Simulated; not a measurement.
Input and command of a calculation (plane waves; scalar-relativistic PAW potentials unless the input names others):

```yaml
crystal:
  lattice:
    - [4.7428956628, 0.0, 0.0]
    - [0.0, 4.7428956628, 0.0]
    - [0.0, 0.0, 23.3518253274]
  atoms:
    - { symbol: Ge, position: [0.0, 0.0, 0.3252633666] }
    - { symbol: Ba, position: [0.5, 0.5, 0.3692653565] }
    - { symbol: Ge, position: [0.0, 0.0, 0.4289893779] }
    - { symbol: Cd, position: [0.0, 0.5, 0.5] }
    - { symbol: Cd, position: [0.5, 0.0, 0.5] }
    - { symbol: Ge, position: [0.5, 0.5, 0.5710106195] }
    - { symbol: Ba, position: [0.0, 0.0, 0.6307346414] }
    - { symbol: Ge, position: [0.5, 0.5, 0.6747366382] }
basis:
  ecutwfc: 420
kpoints:
  mp_grid: { grid: [7, 7, 1] }
hamiltonian:
  xc: pbe
  pseudopotentials: { kind: nc }
scf:
  occupations: { method: gaussian, width: 0.1 }
  max_iter: 100
output:
  forces: true
  eigenvalues: true
efield:
  axis: 3
  dipole_correction: true
  ramp_width: 0.04
magnetization:
  spin_polarized: true
  spin_orbit: true
```

```bash
dft run input.yaml --threads 1 --pin off --max-ram 3072MiB --backend cpu --events-out ev --progress --plain --runs-dir out
```

What is wrong with this input?

The program refuses it, because of spin-orbit coupling on scalar files and without noncollinear: true (magnetization: not typed → {"spin_polarized": true, "spin_orbit": true}; hamiltonian.pseudopotentials: not typed → {"kind": "nc"}). Without those keys it is accepted.

Abridged log:
```
Error: 2 input errors — fix all and re-run
  1. inconsistent input (magnetization.spin_orbit, magnetization.noncollinear): true requires noncollinear: true — spin–orbit coupling acts on 2-spinor wavefunctions; set both flags
  2. inconsistent input (magnetization.spin_orbit, hamiltonian.pseudopotentials.kind): true requires a fully-relativistic hamiltonian.pseudopotentials.kind (nc_fr or paw_fr), or kind: all_electron without datasets and paw, which then solves Dirac's equation on LAPW. paw_fr resolves this project's PAW files (source: dft) by j as it reads them
```